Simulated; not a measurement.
A plane-wave run on BPd$_{3}$

Input file of the program:

```yaml
crystal:
  lattice:
    - [3.675599, 0.0, 0.0]
    - [0.0, 3.675599, 0.0]
    - [0.0, 0.0, 3.675599]
  atoms:
    - { symbol: Pd, position: [0.0, 0.5, 0.5] }
    - { symbol: Pd, position: [0.5, 0.0, 0.5] }
    - { symbol: Pd, position: [0.5, 0.5, 0.0] }
    - { symbol: B, position: [0.0, 0.0, 0.0] }
  symmetry: { tolerance: 0.0003 }
kpoints:
  mp_grid: { grid: [9, 9, 9], shift: [0, 0, 0] }
  band_path:
    path:
      - [0.0, 0.0, 0.0]
      - [0.0, 0.5, 0.0]
      - [0.5, 0.5, 0.0]
      - [0.0, 0.0, 0.0]
      - [0.5, 0.5, 0.5]
      - [0.0, 0.5, 0.0]
      - [0.5, 0.5, 0.5]
      - [0.5, 0.5, 0.0]
    npoints: 8
magnetization:
  spin_polarized: false
scf:
  occupations: { method: gaussian, width: 0.106 }
  lower_state_search: "off"
  max_iter: 200
hamiltonian:
  pseudopotentials: { kind: paw }
  xc: r2scan
basis:
  ecutwfc: 500
  fft_grid_basis: typed
output:
  forces: true
  stress: true
  eigenvalues: true
  bader: true
  populations: true
  elf: true
  write_potential: true
  volumetric_format: npy
  dos:
    e_range: [-12, 8]
    de: 0.05
    projected: { site_lists: { B: [B], Pd: [Pd] } }
checkpoint:
  read: saved_state
```

The saved state is an earlier solution for the same cell, perhaps on another mesh. 

Excerpt of what it printed:

```
Pseudopotentials: kind: paw
Pseudopotential: Pd, paw, valence charge 18, recommended cutoff 500 eV (meta_gga), Pd.paw
Pseudopotential: B, paw, valence charge 3, recommended cutoff 500 eV (meta_gga), B.paw
Functional definition: r2SCAN
  exchange = r2scan_x(k0 = k0, k1 = k1, a1 = a1)
  correlation = r2scan_c
Crystal: 4 atoms, lattice volume = 49.657 Å³
Basis set: ecut = 500 eV, 1237 PW (Γ), exchange–correlation on 108×108×108 points (64 copies of the dense FFT grid, shifted against one another)
Bands: 35, of which v1, the nominal top of the filled ones, is band 29 counted from 1 (28 counted from 0)
Symmetry: 48 space group operations
Space group: Pm-3m (ITA 221), of the structure as read, at distance tolerance 1.1e-3 Å
k-points: 35 of 729
Initial density: read from a saved state, or passed on in memory by an earlier SCF of this step, an earlier step, the calling program or the single point that the run made first
Functional: x = r2scan, c = r2scan; τ floored in thin density (d = 2e-4 eV/Å³)
SCF iter   1: F=-21111.9505 eV  Δρ=4.06e-3  dr2=3.53e-3  dr2_τ=1.22e-2
SCF iter   2: F=-21111.9530 eV  Δρ=1.85e-3  dr2=4.55e-4  dr2_τ=9.53e-5
SCF iter   3: F=-21111.9531 eV  Δρ=4.31e-4  dr2=3.22e-5  dr2_τ=8.25e-6
SCF iter   4: F=-21111.9531 eV  Δρ=7.54e-5  dr2=2.34e-6  dr2_τ=9.48e-8
SCF iter   5: F=-21111.9531 eV  Δρ=1.75e-5  dr2=1.06e-7  dr2_τ=8.33e-9
SCF iter   6: F=-21111.9531 eV  Δρ=4.95e-6  dr2=1.09e-8  dr2_τ=5.53e-10
Free energy (F): -21111.9531 eV
Harris-Foulkes:  -21111.9531 eV  (|F-HF|=9.51e-9)
Internal energy: -21111.9340 eV  (E = F + TS)
E sigma→0 (E₀):  -21111.9435 eV
Entropy (-TS):   -0.0192 eV (-4.796 meV/atom)
Fermi energy:    19.6468 eV
--- Stress (GPa, compression-positive) ---
       12.7762       0.0000       0.0000
        0.0000      12.7762       0.0000
        0.0000       0.0000      12.7762
  P = ⅓ Tr σ = 12.7762 GPa (127.762 kbar)
--- Löwdin populations: 4 sites ---
  site symbol       q [e]
     0     Pd     17.2121
     1     Pd     17.2121
     2     Pd     17.2121
     3      B      4.5539
  spilling = 0.0142 (of n_electrons = 57.0000)
--- Bader charges: 4 sites ---
  site symbol  charge [e]  shift [e]
     0     Pd     -0.0142     0.0000
     1     Pd     -0.0142     0.0000
     2     Pd     -0.0142     0.0000
     3      B      0.0426     0.0000
```

Absolute energies hang on the potentials; compare differences alone.

Origin: a known structure type with other elements, at an estimated volume, so it need not be a known compound. Caveats: many states at the Fermi level without spin polarisation, so a magnetic state may lie lower.

The run behind this (4 atoms in its input) needed 17 s of wall time on one thread (processor not recorded). The program was a development build.
